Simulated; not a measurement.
Hg:
```yaml
crystal:
  lattice:
    - [-1.81463, 1.81463, 1.81573]
    - [1.81463, -1.81463, 1.81573]
    - [1.81463, 1.81463, -1.81573]
  atoms:
    - { symbol: Hg, position: [0.50000, 0.50000, 0.00000] }
```

Relaxed with the unnamed program at the PBEsol level (PAW). Indices refer to the conventional cell of Im-3m, a = b = c = 3.6300 Å, α = β = γ = 90.00°.

### Question
Simulate the powder diffraction pattern (Cu Kα, λ = 1.54184 Å; lines above 1 %) up to 2θ = 90°.

### Answer
Simulated powder pattern, Cu Kα, λ = 1.54184 Å (kinematic, ideal powder, no thermal factors, no anomalous dispersion; the 30 strongest lines at most, above 1 %, up to 2θ = 90°):

```json
[
 {"2θ (°)": "34.96", "d (Å)": "2.567", "I/Imax (%)": "100", "hkl": "(110)"},
 {"2θ (°)": "50.27", "d (Å)": "1.815", "I/Imax (%)": "18", "hkl": "(200)"},
 {"2θ (°)": "62.69", "d (Å)": "1.482", "I/Imax (%)": "38", "hkl": "(211)"},
 {"2θ (°)": "73.84", "d (Å)": "1.283", "I/Imax (%)": "12", "hkl": "(220)"},
 {"2θ (°)": "84.38", "d (Å)": "1.148", "I/Imax (%)": "17", "hkl": "(310)"}
]
```

The first step of the workflow began from a Materials Project structure, measured or hypothetical; the Crystallography Open Database copy checked does not list it. It is not the usual solid phase (space group No. 166). Symmetry was held in the PBEsol relaxation; whether a distortion lowers the energy is not shown. The substance is a gas or liquid at ambient conditions. Point labels and valley counts follow the cell and symmetry of the run, lower than the named group. Spin–orbit coupling is left out wherever it is not named.

Potentials: the later of the program's two PAW sets.
